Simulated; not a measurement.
Crystals of one structure type (rock salt) and one family of elements, relaxed and computed with plane-wave PAW PBE.

| crystal | K_Hill (GPa) | G_Hill (GPa) |
|---|---|---|
| RbI | 9.4 | 4.8 |
| CsCl | 12.2 | 6.1 |
| NaBr | 19.4 | ? |
| LiI | 19.8 | 12.4 |
| RbF | 24.6 | 13.2 |

Fit a straight line to ln G against ln K and predict the withheld value.

Least squares on the 4 shown rows: ln G = 1.14 × ln K + (-0.997), with a scatter of 7 %. For NaBr this gives 10.8. The run itself gave 11.3, within the scatter.

Not the usual ambient phase: CsCl, rock salt. All cells were relaxed under the symmetry of their starts (and spin orders); stability against distortions was not tested throughout. Scalar-relativistic: spin–orbit coupling is off unless named, which matters more the heavier the elements.

Potentials: the later of the program's two PAW sets.
